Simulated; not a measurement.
An input:

Input:
```yaml
crystal:
  lattice:
    - [3.2841316671, 0.0, 0.0]
    - [-1.6420658335, 2.844141453, 0.0]
    - [0.0, 0.0, 5.5107501237]
  atoms:
    - { symbol: In, position: [0.3333333333, 0.6666666667, 0.25] }
    - { symbol: In, position: [0.6666666667, 0.3333333333, 0.75] }
kpoints:
  mp_grid: { grid: [14, 14, 8] }
  band_path:
    path:
      - [[0.0, 0.0, 0.0], [0.5, 0.0, 0.0], [0.3333333333, 0.3333333333, 0.0], [0.0, 0.0, 0.0], [0.0, 0.0, 0.5], [0.5, 0.0, 0.5], [0.3333333333, 0.3333333333, 0.5], [0.0, 0.0, 0.5]]  # Γ-M-K-Γ-A-L-H-A
      - [[0.5, 0.0, 0.5], [0.5, 0.0, 0.0]]  # L-M
      - [[0.3333333333, 0.3333333333, 0.5], [0.3333333333, 0.3333333333, 0.0]]  # H-K
    npoints: 12
basis: { xc_grid: 2 }
hamiltonian:
  xc: pbesol
  pseudopotentials: { kind: paw }
scf:
  n_extra_bands: 8
  convergence: { dr2_threshold: 0.0000000001 }
  occupations: { method: gaussian, width: 0.1 }
checkpoint: { write: metal.run }
output:
  forces: true
  stress: true
  eigenvalues: true
  cutoff_correction: 700 eV
  dos:
    e_range: [-15.0, 12.0]
    de: 0.05
    nscf_kmesh: { grid: [22, 22, 11] }
    projected: { site_lists: { cell: [In] } }
```

Q: How many symmetry operations and irreducible k-points will the run report?

A: 24 operations, 120 of 1568 k-points.

Q: With a cutoff of 420 eV, how many plane waves at Γ?

A: 1015.

It took around 21 core-seconds (rough) on shared server cores.

Space group P6_3/mmc (hcp (Mg type)). The first step of the workflow began from a Materials Project structure, measured or hypothetical; the Crystallography Open Database copy checked does not list it. It is not the phase usual at ambient conditions (space group No. 139). The PBEsol relaxation kept the symmetry of its start; whether a distortion lowers the energy is not shown.

Potentials: the later of the program's two PAW sets.

The program is a plane-wave DFT code.
